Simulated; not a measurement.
Given:

PbO₂:
```cif
data_O4Pb2
_chemical_formula_sum 'Pb2 O4'
_space_group_name_H-M_alt 'P 1'
_space_group_IT_number 1
_cell_length_a 5.08113
_cell_length_b 5.08113
_cell_length_c 3.44392
_cell_angle_alpha 90.000
_cell_angle_beta 90.000
_cell_angle_gamma 90.000
loop_
_space_group_symop_operation_xyz
  'x, y, z'
loop_
_atom_site_label
_atom_site_type_symbol
_atom_site_fract_x
_atom_site_fract_y
_atom_site_fract_z
_atom_site_occupancy
Pb1 Pb 0.00000 0.00000 0.00000 1
Pb2 Pb 0.50000 0.50000 0.50000 1
O1 O 0.30797 0.30797 0.00000 1
O2 O 0.19203 0.80797 0.50000 1
O3 O 0.69203 0.69203 0.00000 1
O4 O 0.80797 0.19203 0.50000 1
```

This is the PBE-relaxed structure.

Task: All from plane-wave PAW PBE, unless another level is named. Predict the electronic character.

Result: metallic (no gap).

Task: Next, the density of states at the Fermi level?

Result: 0.06 states/eV per atom (mean over ±0.08 eV).

Task: And the formation energy from the elements (no fitted shifts)?

Result: -75 kJ/mol of atoms.

Task: Next, the gap with spin–orbit coupling?

Result: none (metallic).

Space group P4_2/mnm (rutile). The PBE relaxation kept the symmetry of its start; of distortions, only those at the zone centre were tested. The references are the lowest solids computed at this level, not always the standard phases (solids in place of the gases). Spin–orbit coupling is left out wherever it is not named.

Potentials: the later of the program's two PAW sets.
